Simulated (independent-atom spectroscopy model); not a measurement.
# Electron backscattering and penetration of Y₂Ga₉Rh₃

Material: Y₂Ga₉Rh₃, density 8.023 g/cm³ (from a DFT-relaxed cell). Monte Carlo simulation with 6000 electron tracks, free-atom Dirac elastic cross sections and the Joy-Luo stopping power; no straggling, secondaries or channelling.

Beam tilt 60° from the normal.

```csv
beam (keV),backscatter coefficient,mean exit energy / beam energy,depth holding 99 % of tracks (nm),median deposition depth (nm),radius holding 90 % of exits (nm)
10,0.53,0.79,340,87,200
20,0.55,0.80,1000,270,630
25,0.54,0.80,1500,410,910
```

Run: 1.6 s of CPU time on 1 thread of Intel(R) Xeon(R) Processor @ 2.60GHz (shared host), peak memory 0.87 GiB.
